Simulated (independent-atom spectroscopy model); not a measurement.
X-ray reflectivity of ZrO₂ / Ag / LiNbO₃ / Rh / Al₂O₃

Model calculation of the specular X-ray reflectivity by Parratt recursion with Névot-Croce roughness and Henke factors; no beam divergence or background; θ is the grazing angle of incidence, not 2θ. Photon energy 8047.8 eV; layers from the top.

```csv
layer,density (g/cm³),thickness (nm),roughness of its top (nm)
ZrO₂,5.41,24.2,0.38
Ag,9.44,16.2,0.72
LiNbO₃,4.21,33.4,0.61
Rh,11.34,3.04,0.56
Al₂O₃,3.95,substrate,0.89
```

(θ (°), log₁₀ R): (0.060, -0.01), (0.070, -0.01), (0.080, -0.01), (0.090, -0.01), (0.100, -0.01), (0.110, -0.01), (0.120, -0.01), (0.130, -0.02), (0.140, -0.02), (0.150, -0.02), (0.160, -0.02), (0.170, -0.02), (0.180, -0.02), (0.190, -0.03), (0.200, -0.03), (0.210, -0.03), (0.220, -0.03), (0.230, -0.04), (0.240, -0.04), (0.250, -0.05), (0.260, -0.05), (0.270, -0.06), (0.280, -0.06), (0.290, -0.07), (0.300, -0.09), (0.310, -0.11), (0.320, -0.15), (0.330, -0.24), (0.340, -0.47), (0.350, -1.50), (0.360, -0.89), (0.370, -0.42), (0.380, -0.32), (0.390, -0.33), (0.400, -0.43), (0.410, -0.65), (0.420, -0.97), (0.430, -1.26), (0.440, -1.10), (0.450, -0.89)

The reflectivity stays below one half from 0.34° on. Away from its ends the grid shows 2 minima deeper than 0.02 in log₁₀ R, and log₁₀ R is -0.9 at 0.45°.
